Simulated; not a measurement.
# How much do the gradients of K3Ag2F7 depend on the method?

Cell: a measured structure from the Crystallography Open Database (COD), ions relaxed with PBE at fixed cell.

```cif
data_K3Ag2F7
_symmetry_space_group_name_H-M 'Ccce:1'
_symmetry_Int_Tables_number 68
_cell_length_a 6.3402
_cell_length_b 20.8119
_cell_length_c 6.2134
_cell_angle_alpha 90.000
_cell_angle_beta 90.000
_cell_angle_gamma 90.000
loop_
_atom_site_label
_atom_site_type_symbol
_atom_site_symmetry_multiplicity
_atom_site_Wyckoff_symbol
_atom_site_fract_x
_atom_site_fract_y
_atom_site_fract_z
K1 K 8 f 0.5000 0.6795 0.5000
K5 K 4 b 0.0000 0.0000 0.5000
Ag Ag 8 f 0.5000 0.1007 0.5000
F11 F 4 a 0.5000 0.0000 0.5000
F13 F 8 f 0.5000 0.2026 0.5000
F17 F 16 i 0.2558 0.0960 0.2558
```

One atom of each set is listed; the run and its k-mesh use a cell of 24 atoms with edges of 10.88, 10.88, 6.21 Å.

First run. Computed with an electronic-structure code: DFT, PBE, plane waves and PAW, scalar-relativistic, 420 eV cutoff, Γ-centred 6×6×6 k-points, Fermi–Dirac smearing 0.05 eV.

| site | V_zz (10²¹ V/m²) | η |
| --- | --- | --- |
| K1 | -2.00 | 0.05 |
| K5 | 0.40 | 0.14 |
| Ag | -4.15 | 0.18 |
| F11 | 20.0 | 0.01 |
| F13 | 9.29 | 0.02 |
| F17 | 13.28 | 0.08 |

Second run. The same atoms and settings, except that the functional is r2SCAN and the cutoff is 500 eV.

Q: Given the first result, estimate the second.

A: 

| site | V_zz | η | change of V_zz |
| --- | --- | --- | --- |
| K1 | -2.21 | 0.05 | -0.21 |
| K5 | 0.39 | 0.14 | -0.01 |
| Ag | -4.87 | 0.28 | -0.72 |
| F11 | 19.78 | 0.01 | -0.25 |
| F13 | 8.72 | 0.01 | -0.57 |
| F17 | 12.63 | 0.08 | -0.65 |

The largest change of V_zz is on Ag, from -4.15 to -4.87. In per cent, |V_zz| changes by +10 on K, +17 on Ag, -6 to -1 on F (all sites that start above 2).

With no gap above 0.1 eV, as in a metal, the gradients can converge slowly in k. Without spin–orbit coupling (the program notes it for Ag) the gradients can shift by some per cent, and by up to a factor of two, as the program warns.

Of two timed runs behind this (inputs of 24 atoms), the shorter needed 5.1 min of wall time and the longer 15 min, on 2 threads of Arm Neoverse V2. Launch command: `dft run input.yaml --threads 2 --pin off --max-ram 5120MiB --backend cpu --events-out ev --progress --plain --runs-dir out`. The hosts were shared with other jobs. The program was a development build.
